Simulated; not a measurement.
A run. Input:

Input:
```yaml
crystal:
  lattice:
    - [4.3661999489, 0.0, 0.0]
    - [-2.1830999745, 3.7812400738, 0.0]
    - [0.0, 0.0, 4.9536]
  atoms:
    - { symbol: Se, position: [0.2254, 0.0, 0.8333333333] }
    - { symbol: Se, position: [0.0, 0.2254, 0.1666666667] }
    - { symbol: Se, position: [0.7746, 0.7746, 0.5] }
kpoints:
  mp_grid: { grid: [6, 6, 5] }
basis: { xc_grid: 2 }
hamiltonian:
  xc: pbe
  dispersion: d3bj
  pseudopotentials: { paw: { folder: ./paw }, kind: paw }
scf:
  occupations: { method: gaussian, width: 0.05 }
relax:
  f_tol: 0.02
  max_steps: 150
  cell: {}
output: { eigenvalues: true }
```

Output (shortened):

```
Pseudopotential: Se, paw, valence charge 16
Functional definition: PBE
Crystal: 3 atoms, lattice volume = 81.782 Å³
Basis set: ecut = 420 eV, 1583 PW (Γ), exchange–correlation on 60×60×72 points (8 copies of the dense FFT grid, shifted against one another)
Bands: 29, of which v1, the nominal top of the filled ones, is band 24 counted from 1 (23 counted from 0)
Symmetry: 6 space group operations
Space group: P3121 (ITA 152), of the structure as read, at distance tolerance 4.3e-5 Å
k-points: 27 of 180 (time reversal used)
SCF iter   1: F=—  HF=-16408.246713 eV  |F-HF|=—  |Δ(HF+E_count)|=         —  Δρ=2.78e-2  dr2=3.91e-1  ethr=3.10e-3  ⟨swp⟩=6.2  Hψ=3166  notcnv=0
preconditioner: auto → Resta (q_TF=auto, 2.496 Å⁻¹)
SCF iter   2: F=—  HF=-16408.190049 eV  |F-HF|=—  |Δ(HF+E_count)|=   5.67e-2  Δρ=1.54e-2  dr2=1.23e-1  ethr=8.14e-4  ⟨swp⟩=2.0  Hψ=1103  notcnv=0  defer=25
SCF iter   3: F=—  HF=-16408.174582 eV  |F-HF|=—  |Δ(HF+E_count)|=   1.55e-2  Δρ=1.56e-3  dr2=1.70e-3  ethr=2.55e-4  ⟨swp⟩=2.4  Hψ=1014  notcnv=0  defer=27
SCF iter   4: F=—  HF=-16408.175497 eV  |F-HF|=—  |Δ(HF+E_count)|=   9.16e-4  Δρ=6.13e-4  dr2=2.26e-4  ethr=3.54e-6  ⟨swp⟩=2.0  Hψ=1404  notcnv=0  defer=27
SCF iter   5: F=—  HF=-16408.175624 eV  |F-HF|=—  |Δ(HF+E_count)|=   1.27e-4  Δρ=2.11e-4  dr2=4.02e-5  ethr=4.71e-7  ⟨swp⟩=2.0  Hψ=1404  notcnv=0  defer=27
SCF iter   6: F=—  HF=-16408.175717 eV  |F-HF|=—  |Δ(HF+E_count)|=   9.29e-5  Δρ=5.53e-5  dr2=2.49e-6  ethr=8.38e-8  ⟨swp⟩=2.0  Hψ=999  notcnv=0  defer=27
SCF iter   7: F=-16408.175722 eV  HF=-16408.175722 eV  |F-HF|=8.91e-8  |Δ(HF+E_count)|=   5.56e-6  Δρ=1.11e-5  dr2=7.27e-8  ethr=2.08e-10  ⟨swp⟩=7.8  Hψ=4139  notcnv=0
SCF 1 converged in 7 iterations: F = -16408.175722 eV  dr2 = 7.27e-8
relax step   1: F+E_penalty+E_count = -16408.17572234 eV  Δ(F+E_penalty+E_count) = +0.000e0 eV  max|allowed force component| = 4.140e-1 eV/Å  Δτ_max = 0.0000 Å  P = +0.723 GPa  Ω = 81.782 Å³  (7 SCF iters, dr2 threshold 1.00e-7 eV, accepted)
Crystal: 3 atoms, lattice volume = 77.213 Å³
Basis set: ecut = 420 eV, 1499 PW (Γ), exchange–correlation on 60×60×72 points (8 copies of the dense FFT grid, shifted against one another)
iter 1 solved again at ethr=7.62e-6 eV; its pass at ethr=3.10e-3 eV (dr2=3.66e-3 eV) is discarded
SCF iter   1: F=—  HF=-16408.221246 eV  |F-HF|=—  |Δ(HF+E_count)|=         —  Δρ=3.13e-3  dr2=3.72e-3  ethr=7.62e-6  ⟨swp⟩=2.0  Hψ=4662  notcnv=0
preconditioner: auto → Resta (q_TF=auto, 2.520 Å⁻¹)
SCF iter   2: F=—  HF=-16408.221126 eV  |F-HF|=—  |Δ(HF+E_count)|=   1.20e-4  Δρ=1.72e-3  dr2=1.15e-3  ethr=7.62e-6  ⟨swp⟩=1.0  Hψ=783  notcnv=0
SCF iter   3: F=—  HF=-16408.221243 eV  |F-HF|=—  |Δ(HF+E_count)|=   1.17e-4  Δρ=1.75e-4  dr2=1.57e-5  ethr=2.39e-6  ⟨swp⟩=2.0  Hψ=1051  notcnv=0
SCF iter   4: F=—  HF=-16408.221268 eV  |F-HF|=—  |Δ(HF+E_count)|=   2.53e-5  Δρ=9.57e-5  dr2=6.00e-6  ethr=3.27e-8  ⟨swp⟩=2.0  Hψ=1431  notcnv=0
SCF iter   5: F=—  HF=-16408.221271 eV  |F-HF|=—  |Δ(HF+E_count)|=   3.13e-6  Δρ=2.47e-5  dr2=4.05e-7  ethr=1.25e-8  ⟨swp⟩=3.0  Hψ=1431  notcnv=0
SCF iter   6: F=-16408.221271 eV  HF=-16408.221271 eV  |F-HF|=4.68e-8  |Δ(HF+E_count)|=   5.10e-8  Δρ=5.60e-6  dr2=2.66e-8  ethr=6.25e-10  ⟨swp⟩=6.0  Hψ=3490  notcnv=0
SCF 2 converged in 6 iterations: F = -16408.221271 eV  dr2 = 2.66e-8
relax step   2: F+E_penalty+E_count = -16408.22127119 eV  Δ(F+E_penalty+E_count) = -4.555e-2 eV  max|allowed force component| = 1.698e-1 eV/Å  Δτ_max = 0.0514 Å  P = +0.566 GPa  Ω = 77.213 Å³  energy of the carried Pulay correction = +4.478e-4 eV  (6 SCF …
Crystal: 3 atoms, lattice volume = 73.633 Å³
Basis set: ecut = 420 eV, 1421 PW (Γ), exchange–correlation on 60×60×72 points (8 copies of the dense FFT grid, shifted against one another)
iter 1 solved again at ethr=1.05e-5 eV; its pass at ethr=3.10e-3 eV (dr2=5.03e-3 eV) is discarded
SCF iter   1: F=—  HF=-16408.247576 eV  |F-HF|=—  |Δ(HF+E_count)|=         —  Δρ=3.25e-3  dr2=5.15e-3  ethr=1.05e-5  ⟨swp⟩=2.0  Hψ=4857  notcnv=0
preconditioner: auto → Resta (q_TF=auto, 2.540 Å⁻¹)
SCF iter   2: F=—  HF=-16408.247072 eV  |F-HF|=—  |Δ(HF+E_count)|=   5.05e-4  Δρ=1.82e-3  dr2=1.76e-3  ethr=1.05e-5  ⟨swp⟩=1.0  Hψ=783  notcnv=0
SCF iter   3: F=—  HF=-16408.247002 eV  |F-HF|=—  |Δ(HF+E_count)|=   7.00e-5  Δρ=2.27e-4  dr2=2.27e-5  ethr=3.66e-6  ⟨swp⟩=2.0  Hψ=1126  notcnv=0
SCF iter   4: F=—  HF=-16408.247036 eV  |F-HF|=—  |Δ(HF+E_count)|=   3.37e-5  Δρ=1.31e-4  dr2=9.13e-6  ethr=4.73e-8  ⟨swp⟩=2.0  Hψ=1431  notcnv=0
SCF iter   5: F=—  HF=-16408.247041 eV  |F-HF|=—  |Δ(HF+E_count)|=   5.54e-6  Δρ=4.49e-5  dr2=1.71e-6  ethr=1.90e-8  ⟨swp⟩=2.0  Hψ=1431  notcnv=0
SCF iter   6: F=-16408.247040 eV  HF=-16408.247040 eV  |F-HF|=5.10e-8  |Δ(HF+E_count)|=   7.83e-7  Δρ=9.22e-6  dr2=6.64e-8  ethr=6.25e-10  ⟨swp⟩=4.3  Hψ=3916  notcnv=0
SCF 3 converged in 6 iterations: F = -16408.247040 eV  dr2 = 6.64e-8
relax step   3: F+E_penalty+E_count = -16408.24704032 eV  Δ(F+E_penalty+E_count) = -2.577e-2 eV  max|allowed force component| = 2.319e-2 eV/Å  Δτ_max = 0.0414 Å  P = +0.279 GPa  Ω = 73.633 Å³  energy of the carried Pulay correction = +8.169e-4 eV  (6 SCF …
Crystal: 3 atoms, lattice volume = 74.008 Å³
iter 1 solved again at ethr=6.24e-7 eV; its pass at ethr=3.10e-3 eV (dr2=2.99e-4 eV) is discarded
SCF iter   1: F=—  HF=-16408.247593 eV  |F-HF|=—  |Δ(HF+E_count)|=         —  Δρ=5.48e-4  dr2=2.19e-4  ethr=6.24e-7  ⟨swp⟩=3.0  Hψ=4668  notcnv=0
preconditioner: auto → Resta (q_TF=auto, 2.538 Å⁻¹)
SCF iter   2: F=—  HF=-16408.247580 eV  |F-HF|=—  |Δ(HF+E_count)|=   1.25e-5  Δρ=3.13e-4  dr2=7.81e-5  ethr=4.56e-7  ⟨swp⟩=1.0  Hψ=801  notcnv=0
SCF iter   3: F=—  HF=-16408.247572 eV  |F-HF|=—  |Δ(HF+E_count)|=   8.01e-6  Δρ=5.63e-5  dr2=3.17e-6  ethr=1.63e-7  ⟨swp⟩=2.0  Hψ=1431  notcnv=0
SCF iter   4: F=—  HF=-16408.247570 eV  |F-HF|=—  |Δ(HF+E_count)|=   1.92e-6  Δρ=3.64e-5  dr2=7.54e-7  ethr=6.60e-9  ⟨swp⟩=2.0  Hψ=1431  notcnv=0
SCF iter   5: F=-16408.247571 eV  HF=-16408.247571 eV  |F-HF|=2.30e-8  |Δ(HF+E_count)|=   9.55e-7  Δρ=6.77e-6  dr2=3.26e-8  ethr=6.25e-10  ⟨swp⟩=7.1  Hψ=4299  notcnv=0
SCF 4 converged in 5 iterations: F = -16408.247571 eV  dr2 = 3.26e-8
relax step   4: F+E_penalty+E_count = -16408.24757144 eV  Δ(F+E_penalty+E_count) = -5.311e-4 eV  max|allowed force component| = 2.816e-2 eV/Å  Δτ_max = 0.0007 Å  P = -0.297 GPa  Ω = 74.008 Å³  energy of the carried Pulay correction = +7.775e-4 eV  (5 SCF …
Crystal: 3 atoms, lattice volume = 73.438 Å³
iter 1 solved again at ethr=7.30e-8 eV; its pass at ethr=3.10e-3 eV (dr2=3.50e-5 eV) is discarded
SCF iter   1: F=—  HF=-16408.247924 eV  |F-HF|=—  |Δ(HF+E_count)|=         —  Δρ=2.35e-4  dr2=2.56e-5  ethr=7.30e-8  ⟨swp⟩=3.0  Hψ=4630  notcnv=0
preconditioner: auto → Resta (q_TF=auto, 2.542 Å⁻¹)
SCF iter   2: F=—  HF=-16408.247944 eV  |F-HF|=—  |Δ(HF+E_count)|=   1.99e-5  Δρ=1.37e-4  dr2=9.41e-6  ethr=5.33e-8  ⟨swp⟩=1.0  Hψ=783  notcnv=0
SCF iter   3: F=—  HF=-16408.247945 eV  |F-HF|=—  |Δ(HF+E_count)|=   9.88e-7  Δρ=2.01e-5  dr2=3.64e-7  ethr=1.96e-8  ⟨swp⟩=2.0  Hψ=1024  notcnv=0
SCF iter   4: F=-16408.247945 eV  HF=-16408.247945 eV  |F-HF|=9.11e-8  |Δ(HF+E_count)|=   4.07e-8  Δρ=1.21e-5  dr2=1.04e-7  ethr=6.25e-10  ⟨swp⟩=6.8  Hψ=4109  notcnv=0
SCF 5 converged in 4 iterations: F = -16408.247945 eV  dr2 = 1.04e-7
relax step   5: F+E_penalty+E_count = -16408.24794470 eV  Δ(F+E_penalty+E_count) = -3.733e-4 eV  max|allowed force component| = 3.635e-3 eV/Å  Δτ_max = 0.0030 Å  P = +0.018 GPa  Ω = 73.438 Å³  energy of the carried Pulay correction = +8.376e-4 eV  (4 SCF …
Crystal: 3 atoms, lattice volume = 73.438 Å³
iter 1 solved again at ethr=7.90e-8 eV; its pass at ethr=3.10e-3 eV (dr2=3.79e-5 eV) is discarded
SCF iter   1: F=—  HF=-16408.244532 eV  |F-HF|=—  |Δ(HF+E_count)|=         —  Δρ=4.70e-4  dr2=4.51e-6  ethr=7.90e-8  ⟨swp⟩=3.0  Hψ=5170  notcnv=0
preconditioner: auto → Resta (q_TF=auto, 2.542 Å⁻¹)
SCF iter   2: F=—  HF=-16408.246634 eV  |F-HF|=—  |Δ(HF+E_count)|=   2.10e-3  Δρ=2.38e-4  dr2=1.19e-6  ethr=9.40e-9  ⟨swp⟩=2.3  Hψ=1131  notcnv=0
SCF iter   3: F=—  HF=-16408.247330 eV  |F-HF|=—  |Δ(HF+E_count)|=   6.96e-4  Δρ=3.09e-5  dr2=2.56e-8  ethr=2.48e-9  ⟨swp⟩=2.0  Hψ=1003  notcnv=0
SCF iter   4: F=—  HF=-16408.247342 eV  |F-HF|=—  |Δ(HF+E_count)|=   1.14e-5  Δρ=3.09e-6  dr2=1.33e-9  ethr=5.33e-11  ⟨swp⟩=2.0  Hψ=1431  notcnv=0
SCF iter   5: F=—  HF=-16408.247342 eV  |F-HF|=—  |Δ(HF+E_count)|=   8.85e-8  Δρ=6.57e-7  dr2=1.62e-10  ethr=2.77e-12  ⟨swp⟩=3.0  Hψ=1416  notcnv=0
SCF iter   6: F=-16408.247342 eV  HF=-16408.247342 eV  |F-HF|=7.28e-11  |Δ(HF+E_count)|=   1.70e-9  Δρ=9.72e-8  dr2=4.75e-12  ethr=1.00e-12  ⟨swp⟩=6.0  Hψ=3627  notcnv=0
SCF 6 converged in 6 iterations: F = -16408.247342 eV  dr2 = 4.75e-12
relax step   6: F+E_penalty+E_count = -16408.24734169 eV  Δ(F+E_penalty+E_count) = +6.030e-4 eV  max|allowed force component| = 3.345e-3 eV/Å  Δτ_max = 0.0000 Å  P = +0.015 GPa  Ω = 73.438 Å³  stress off target by 1.68e-2 GPa  SCF on the basis re-selected at …
basis re-selected at this cell: Δ(F+E_penalty+E_count) = +6.030e-4 eV, ΔP = -0.004 GPa vs the last step
the relaxation is at rest under the 6 symmetry operations that the run kept from its start: a minimum is not shown …
SCF converged after 6 iterations
Free energy (F): -16408.247342 eV
Harris-Foulkes:  -16408.247342 eV  (|F-HF|=7.28e-11)
Internal energy: -16408.247342 eV  (E = F + TS)
E sigma→0 (E₀):  -16408.247342 eV
Fermi energy:    8.414062 eV
--- Per-component energies (eV) ---
  E_band       = -1180.945944
  E_kinetic    = 328.668249
  E_local      = -7871.364075  (includes V_loc(G=0)·N_el)
  E_nonlocal   = -1060.339807
  E_hartree    = 4129.074535
  E_xc         = -253.985277
  E_vxc        = -269.363250  (∫ρ·V_xc dr)
  E_paw        = -6391.183042  (= ΣΔE_a)
  E_vpaw       = -566.694933  (= ΣTr[D̂ρ^β])
  E_aug_tail   = -0.001139  (compensation charges beyond the density's cutoff)
  E_ewald      = -5288.047164
  E_disp       = -1.069623  (pairwise vdW)
  E_smearing   =  0.000000  (= −TS)
  E_closure    = 0.000000  (closes the sum)
  Σ components = -16408.247342   (vs F -16408.247342, Δ=0.00e0)
  [band-id]    e_kinetic+e_local+e_nonlocal+2·e_hartree+e_vxc+e_vpaw+e_augmentation_tail = -1180.945886   (vs E_band -1180.945944, Δ=5.82e-5)
--- Forces (eV/Å), atoms counted from 1 ---
  atom   1  Se    -0.00334487     0.00000000     0.00000000
  atom   2  Se     0.00167244    -0.00289675     0.00000000
  atom   3  Se     0.00167244     0.00289675     0.00000000
  max |Σ_I F_I| component: 1.15e-17 eV/Å
--- Stress (GPa, compression-positive) ---
        0.016766       0.000000       0.000000
        0.000000       0.016766       0.000000
        0.000000       0.000000       0.010475
  P = ⅓ Tr σ = 0.0147 GPa (0.147 kbar)
--- Band table (eV; the first three rows and the last of 27) ---
  k-point 0: bands = ["-40.4231", "-40.4231", "-40.3957", "-40.3916", "-40.3916", "-40.3538", "-40.2316", "-40.2276", "-40.2276", "-40.1884", "-40.1884", "-40.1869", "-40.1561", "-40.1389", "-40.1389", "-7.9870", "-3.9467", "-3.9467", "4.3285", "4.5252", …
  k-point 1: bands = ["-40.4318", "-40.4129", "-40.3964", "-40.3951", "-40.3858", "-40.3572", "-40.2315", "-40.2291", "-40.2262", "-40.1890", "-40.1877", "-40.1869", "-40.1546", "-40.1422", "-40.1369", "-7.8066", "-5.2704", "-2.6225", "3.9537", "4.4436", …
  k-point 2: bands = ["-40.4366", "-40.4043", "-40.3991", "-40.3969", "-40.3768", "-40.3660", "-40.2311", "-40.2303", "-40.2253", "-40.1895", "-40.1873", "-40.1870", "-40.1510", "-40.1464", "-40.1359", "-7.2729", "-6.4107", "-1.6747", "3.4210", "4.7262", …
  k-point 26: bands = ["-40.4363", "-40.4037", "-40.3988", "-40.3964", "-40.3769", "-40.3661", "-40.2315", "-40.2304", "-40.2247", "-40.1905", "-40.1869", "-40.1862", "-40.1540", "-40.1481", "-40.1320", "-6.3640", "-5.7370", "-3.3458", "2.1617", "2.3031", …
--- Relaxed structure (5 steps of the walk, 5 accepted, 1 SCFs on fresh bases) ---
  F+E_penalty+E_count = -16408.24734169 eV   max|allowed force component| = 3.345e-3 eV/Å   (the final SCF, on the basis selected at the relaxed cell)
  cell:  # Å, volume = 73.4383 Å³
    - [4.0669098087874325, 2.688860092333699e-11, -5.419926928387177e-18]
    - [-2.0334549044170025, 3.522047209296586, 2.7099634642246275e-18]
    - [-6.149088531560315e-18, 0.0, 5.126996485770314]
  atoms:
    - { symbol: Se, position: [0.24750652750086483, 6.060052705954569e-19, 0.8333333333333333] }
    - { symbol: Se, position: [-2.750357885721173e-17, 0.24750652750086474, 0.16666666666666663] }
    - { symbol: Se, position: [0.7524934724991351, 0.7524934724991352, 0.4999999999999999] }
```

Cost: around 28 core-seconds (rough) on shared cores.

Space group P3_121 (trigonal Se type). The PBE+D3(BJ) relaxation kept the symmetry of its start. Spin–orbit coupling is left out wherever it is not named.

Potentials: the earlier of the program's two PAW sets.

The program is a plane-wave DFT code.
